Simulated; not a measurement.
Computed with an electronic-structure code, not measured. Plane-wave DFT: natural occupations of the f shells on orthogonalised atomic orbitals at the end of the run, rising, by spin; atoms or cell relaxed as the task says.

```
cell
1.0
     5.4496    0.0000   -4.2388
    -2.7248   -4.7195   -4.2388
    -2.7248    4.7195   -4.2388
Eu Zn
3 15
Direct
  0.3333 0.3333 0.3333
  0.0000 0.0000 0.0000
  0.6667 0.6667 0.6667
  0.6667 0.3333 0.0000
  0.3333 0.0000 0.6667
  0.0000 0.6667 0.3333
  0.0000 0.3333 0.6667
  0.6667 0.0000 0.3333
  0.3333 0.6667 0.0000
  0.5000 0.0000 0.0000
  0.1667 0.6667 0.6667
  0.8333 0.3333 0.3333
  0.6667 0.1667 0.6667
  0.3333 0.8333 0.3333
  0.0000 0.5000 0.0000
  0.0000 0.0000 0.5000
  0.6667 0.6667 0.1667
  0.3333 0.3333 0.8333
```

Starting moments (μB): Eu number 1 7.39, Eu number 2 7.39, Eu number 3 7.39; others 0.

- cell charge: 0 e
- spin: collinear
- scf start: atoms
- lower state search: off
- functional: PBE
- wave cutoff: 420 eV
- k mesh: 3, 3, 3
- k shift: 0, 0, 0 mesh steps
- gaussian smearing: 0.05 eV
- task: single point

Task: How are the f shells occupied at the end?

Result: 

```tsv
shell atom	shell element	shell spin	shell occupation 1 (e)	shell occupation 2 (e)	shell occupation 3 (e)	shell occupation 4 (e)	shell occupation 5 (e)	shell occupation 6 (e)	shell occupation 7 (e)
1	Eu	up	0.96	0.96	0.97	0.97	0.97	0.97	0.99
1	Eu	down	0	0	0	0	0	0	0.01
2	Eu	up	0.96	0.96	0.97	0.97	0.97	0.97	0.99
2	Eu	down	0	0	0	0	0	0	0.01
3	Eu	up	0.96	0.96	0.97	0.97	0.97	0.97	0.99
3	Eu	down	0	0	0	0	0	0	0.01
```

Caveats: 4f shell without a U, which puts 4f levels too near the Fermi level; occupations loosely converged; open f or d shells may hold a state above the lowest.

Wall-clock times: PBE single point (18 atoms), 14 s; PBE cell relaxation (6 atoms), 17 s. They ran on 8 threads of Arm Neoverse V2. Launch command: `dft run input.yaml --threads 8 --pin off --max-ram 14336MiB --backend cpu --events-out ev --progress --plain --runs-dir out`. Each time covers all that its run computed. The hosts were shared, so the times are rough. The program was a development build.
